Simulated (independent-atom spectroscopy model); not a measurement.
Calculated: angle-resolved photoelectron peak ratio of a uniform film on a substrate, with effective attenuation lengths from TPP-2M inelastic mean free paths (nominal band gaps) corrected for elastic scattering by the single-scattering albedo, Dirac-Hartree-Slater cross sections, magic-angle geometry in the dipole approximation. Angles are from the surface normal. Film Nb₂O₅ (4.23 g/cm³) on Si (2.33 g/cm³), photon energy 5414.7 eV, peaks Nb 2p3/2 (film) and Si 1s (substrate).

Attenuation lengths: 4.62 nm for the film peak in the film, 5.32 nm for the substrate peak in the film and 6.42 nm in the substrate.

Q: The model is R = R∞·[1 − exp(−d/(L_f cos θ))]/exp(−d/(L_s cos θ)), with L_f and L_s the lengths of the film and substrate peaks in the film, and R∞ = 0.8154 the ratio of the two bulk signals. How thick is the film?

```tsv
emission angle (°)	film/substrate ratio
0	0.0785
10	0.0798
20	0.0838
30	0.0912
40	0.104
45	0.113
50	0.125
55	0.141
```

A: d = 0.43 nm. At normal emission 1 − exp(−d/L_f) = 0.0888 and exp(−d/L_s) = 0.922, which gives R ≈ 0.0785.
